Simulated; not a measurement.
V:
Space group Im-3m (No. 229); a = b = c = 2.9964 Å, α = β = γ = 90.00°

```csv
atom,site,symmetry,x,y,z
V,2a,m-3m,0.0000,0.0000,0.0000
```
(The calculation used a cell of 1 atom; values per cell refer to that cell.)

Relaxed with PBE.

**Question.** Which orbitals make up the states near the Fermi level in PBE (plane waves, PAW)?

**Answer.** Within 0.5 eV of the Fermi level: V 3d 87 %, V 4s 7 %, outside the projected shells 5 %. Projections are on Löwdin-orthogonalised atomic valence shells; empty p or d shells of many metals are not among them.

**Question.** Tabulate the density of states.

**Answer.** States/eV per cell of 1 atom, in 0.25 eV bins, energy from the Fermi level.

| E (eV) | total | V 3d | V 4s | V 3p |
|---|---|---|---|---|
| -6.70 | 0.00 | 0.00 | 0.00 | 0.00 |
| -6.45 | 0.02 | 0.00 | 0.02 | 0.00 |
| -6.20 | 0.04 | 0.00 | 0.04 | 0.00 |
| -5.95 | 0.06 | 0.00 | 0.06 | 0.00 |
| -5.70 | 0.07 | 0.00 | 0.07 | 0.00 |
| -5.45 | 0.09 | 0.00 | 0.08 | 0.00 |
| -5.20 | 0.10 | 0.00 | 0.09 | 0.00 |
| -4.95 | 0.12 | 0.01 | 0.10 | 0.00 |
| -4.70 | 0.13 | 0.01 | 0.12 | 0.00 |
| -4.45 | 0.15 | 0.01 | 0.13 | 0.00 |
| -4.20 | 0.17 | 0.02 | 0.14 | 0.01 |
| -3.95 | 0.20 | 0.03 | 0.16 | 0.01 |
| -3.70 | 0.25 | 0.06 | 0.18 | 0.01 |
| -3.45 | 0.32 | 0.10 | 0.20 | 0.01 |
| -3.20 | 0.60 | 0.32 | 0.26 | 0.01 |
| -2.95 | 0.87 | 0.58 | 0.27 | 0.01 |
| -2.70 | 1.04 | 0.77 | 0.24 | 0.01 |
| -2.45 | 1.26 | 1.01 | 0.22 | 0.01 |
| -2.20 | 1.55 | 1.32 | 0.20 | 0.01 |
| -1.95 | 0.95 | 0.84 | 0.08 | 0.01 |
| -1.70 | 0.75 | 0.69 | 0.04 | 0.01 |
| -1.45 | 0.52 | 0.48 | 0.01 | 0.00 |
| -1.20 | 2.19 | 2.10 | 0.01 | 0.02 |
| -0.95 | 2.03 | 1.94 | 0.03 | 0.01 |
| -0.70 | 1.89 | 1.75 | 0.06 | 0.01 |
| -0.45 | 1.79 | 1.59 | 0.10 | 0.01 |
| -0.20 | 2.30 | 1.99 | 0.18 | 0.01 |
| 0.05 | 1.69 | 1.48 | 0.12 | 0.01 |
| 0.30 | 1.21 | 1.06 | 0.07 | 0.00 |
| 0.55 | 0.53 | 0.42 | 0.04 | 0.00 |
| 0.80 | 0.48 | 0.40 | 0.03 | 0.00 |
| 1.05 | 0.52 | 0.46 | 0.02 | 0.00 |
| 1.30 | 0.66 | 0.61 | 0.01 | 0.00 |
| 1.55 | 1.09 | 1.05 | 0.01 | 0.00 |
| 1.80 | 1.46 | 1.44 | 0.01 | 0.00 |
| 2.05 | 1.98 | 1.96 | 0.01 | 0.00 |
| 2.30 | 2.25 | 2.23 | 0.01 | 0.00 |
| 2.55 | 2.50 | 2.47 | 0.01 | 0.00 |
| 2.80 | 3.62 | 3.56 | 0.04 | 0.00 |
| 3.05 | 1.83 | 1.72 | 0.08 | 0.00 |
| 3.30 | 1.30 | 1.18 | 0.08 | 0.00 |
| 3.55 | 1.14 | 1.03 | 0.08 | 0.00 |
| 3.80 | 0.86 | 0.75 | 0.09 | 0.00 |
| 4.05 | 0.47 | 0.35 | 0.10 | 0.00 |
| 4.30 | 0.41 | 0.27 | 0.11 | 0.00 |
| 4.55 | 0.37 | 0.21 | 0.11 | 0.00 |
| 4.80 | 0.36 | 0.18 | 0.11 | 0.00 |

Symmetry was held in the PBE relaxation. The workflow began spin-polarised and lost its moments. The volume moved by 27 % from the start of the relaxation.

Potentials: the later of the program's two PAW sets.
